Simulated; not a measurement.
Migration of Ti in Si2Mo

All numbers below come from DFT PBE, scalar-relativistic, plane waves, PAW. (420 eV cutoff, 4×4×3 k-mesh, shifted by half a step, Gaussian smearing of 0.10 eV, no spin polarisation)

Host crystal, relaxed:

```
Si Mo
1.0
    -1.60842    1.60842    3.93651
     1.60842   -1.60842    3.93651
     1.60842    1.60842   -3.93651
Si Mo
2 1
Direct
  0.33510 0.33510 0.00000
  0.66490 0.66490 0.00000
  0.00000 0.00000 0.00000
```

In a supercell of 24 host sites, Ti trades places with a neighbouring Si vacancy, moving 2.52 Å between the relaxed ends. Climbing-image nudged elastic band at fixed cell with images 0 (start) to 6 (end), the path measured over all atoms, converged to 0.05 eV/Å; the order of the saddle wasn't checked, and the small cell leaves errors of about a tenth of an eV.

Supercell rows in host cell vectors: 0 -2 -2; -2 0 -2; 1 1 0. Ti was set at (0.335, 0.335, 0.000) of the host cell.

At the relaxed start Ti has 1 Mo at 2.62 Å, 4 Mo at 2.66 Å, 4 Si at 2.69 Å.

Task: What barrier does the band give, and what surrounds the atom at the top?

Result: 2.18 eV at image 3, where Ti has 4 Mo at 2.45 Å.

Cost: 1 run of about 53 core-minutes, on Intel Xeon Processor @ 2.50GHz (Skylake/Cascade Lake) (shared hosts).